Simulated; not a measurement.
Cs$_{2}$SnI$_{6}$:
Space group Fm-3m (No. 225); a = 11.8389 Å, b = 11.8389 Å, c = 11.8389 Å, α = 90.00°, β = 90.00°, γ = 90.00°

| atom | site | symmetry | x | y | z |
|---|---|---|---|---|---|
| I | 24e | 4m.m | 0.0000 | 0.0000 | 0.2437 |
| Cs | 8c | -43m | 0.2500 | 0.2500 | 0.2500 |
| Sn | 4a | m-3m | 0.0000 | 0.0000 | 0.0000 |
(The calculation used a cell of 9 atoms; values per cell refer to that cell.)

Relaxed with r²SCAN.

Tabulate the valence density and the electron localisation function along the shortest I–Sn contact (2.88 Å), the unnamed program at the r²SCAN level (PAW).



```csv
distance from I (Å),density (e/Å³),ELF
0.29,14.57,0.16
0.43,9.47,0.23
0.58,4.46,0.38
0.72,1.68,0.50
0.87,0.96,0.56
1.01,0.72,0.62
1.15,0.54,0.69
1.30,0.43,0.72
1.44,0.36,0.65
1.59,0.34,0.49
1.73,0.37,0.32
1.88,0.51,0.26
2.02,0.88,0.26
2.16,1.80,0.21
2.31,3.71,0.10
2.45,6.96,0.03
2.60,11.26,0.00
```

The density is the valence pseudo-density with augmentation charge, so density and ELF within about 1 Å of a nucleus are not all-electron values.

Symmetry was held in the r²SCAN relaxation; of distortions, only those at the zone centre were tested. Scalar-relativistic: spin–orbit coupling is off unless named, which matters more the heavier the elements.

Potentials: the later of the program's two PAW sets.
